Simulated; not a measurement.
The computed numbers are results of PBEsol, scalar-relativistic (no spin polarisation) in a plane-wave PAW code at 600 eV, 6×6×4 k-mesh, Gaussian smearing of 0.05 eV. The datasets are the program's generated set soft_2.

A crystal of composition LiX, relaxed at this level of theory, gives this pattern between 10° and 80°.

Cu Kα1 powder pattern (kinematic, no thermal factors).
```csv
2θ (°),relative intensity
22.03,25
23.79,26
25.08,100
32.65,18
38.66,24
42.63,27
44.94,4
45.90,29
46.63,20
48.70,4
51.47,5
54.06,4
58.89,11
60.74,3
62.12,17
63.84,11
66.18,5
66.69,8
68.41,2
69.95,4
72.69,12
75.06,7
76.41,1
79.83,5
```

Problem. Which lattice and cell does the pattern come from?

Solution. Hexagonal, space group P6_3mc (No. 186), a = 4.655 Å, b = 4.655 Å, c = 7.473 Å, α = 90.00°, β = 90.00°, γ = 120.00°. The line positions fix the lattice at most, not the space group, and lines under 1 % of the strongest aren't listed; this is the group of the computed cell.

The calculation on LiX, where X is one element, gave:

```yaml
Band_gap: 3.07 eV
Smallest_direct_gap: 3.07 eV
Formation_energy_from_the_elements_0_K_uncorrected: -1.00 eV/atom
Bulk_modulus_Birch–Murnaghan: 14.4 GPa
Pressure_derivative_B0′: 4.4
Shear_modulus_Hill: 3.6 GPa
Young's_modulus: 9.9 GPa
Poisson's_ratio: 0.39
Elastically_stable: yes
```

Sites: X on 2b, Li on 2b.

Problem. Which element is X?
A. Bi
B. At
C. Fr

Solution. B. X is At, so the compound is LiAt.

The start was a prototype's sites filled with these elements, not a measured cell.

Kohn–Sham gaps of semilocal functionals lie under measured ones, often by a third or more. Spin–orbit coupling, which matters for such heavy elements, is left out. The cutoff lies a little under the one recommended for one of the datasets.

Wall times with 4 atoms in the input, where recorded: PBEsol fixed-volume relaxation (4 runs), 13 to 16 s each on 4 threads of Arm Neoverse N1; PBEsol single point, 58 s on 4 threads of Arm Neoverse N1; PBEsol elastic-constant run, 70 s on 4 threads (processor not recorded). The times give a sense of scale, and aren't a controlled comparison. Some hosts were shared with other jobs. The program was a development build.
